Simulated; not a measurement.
**Property card for YAl2Ge2**

All numbers below come from DFT r2SCAN, scalar-relativistic, plane waves, PAW.

Settings: cutoff 500 eV, Γ-centred mesh 12×12×6 on the computed 5-atom cell, Gaussian smearing of 0.10 eV; no spin polarisation.

The structure is relaxed at this level of theory with its symmetry kept. Whether it is the stable form of this composition wasn't checked.

```
Y Al Ge
1.0
     4.23528    0.00000    0.00000
    -2.11764    3.66786    0.00000
     0.00000    0.00000    6.66188
Y Al Ge
1 2 2
Direct
  0.00000 0.00000 0.00000
  0.33333 0.66667 0.64313
  0.66667 0.33333 0.35687
  0.33333 0.66667 0.26008
  0.66667 0.33333 0.73992
```

| Quantity | Value |
| --- | --- |
| Space group | P-3m1 (No. 164) |
| Volume per atom | 20.70 Å³ |
| Generalised Kohn–Sham band gap | none (metal) |
| Density of states at the Fermi level | 1.52 states/eV per cell |
| Löwdin character within 0.5 eV of the Fermi level | Y 4d 45 %, Al 3p 18 %, Al 3s 14 %, Ge 4p 13 %, unprojected 5 % |
| Bulk modulus | 78 GPa |
| Its pressure derivative | 4.4 |
| Bader charges (e) | Y (1 in the cell) 1.65, Al (2 in the cell) 1.72, Ge (2 in the cell) -2.54 |

Wall-clock times with 5 atoms in the input, where recorded: r2SCAN fixed-volume relaxation (7 runs), 2.6 to 3.1 min each; r2SCAN cell relaxation, 3.5 min; r2SCAN single point, 3.6 min. They ran on one thread of Arm Neoverse V1. Each time covers all that its run computed. The hosts were shared, and the program was a development build.
